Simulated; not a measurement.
Free-standing sheets of B2C, buckled pentagonal (penta-graphene)-type layer and C2H, diamond (111) sheet of 2 bilayers layer are relaxed with DFT-PBE with PAW potentials. Aligned at the vacuum level, what band offsets and what type of junction result?

B2C: VBM -4.99, CBM -3.57 eV; C2H: VBM -4.11, CBM -1.08 eV. Valence offset 0.87 eV (C2H higher), conduction offset 2.49 eV (B2C lower): type II (staggered).

Natural alignment of Kohn–Sham levels: no interface dipole, strain or quasiparticle shift.

All cells were relaxed under the symmetry of their starts (and spin orders); stability against distortions was not tested throughout. Constructed layers (a layer type filled with these elements): B2C, buckled pentagonal (penta-graphene)-type layer; C2H, diamond (111) sheet of 2 bilayers layer.

Potentials: the later of the program's two PAW sets.

Edges and masses are those of Kohn–Sham bands, whose gap is no quasiparticle gap.
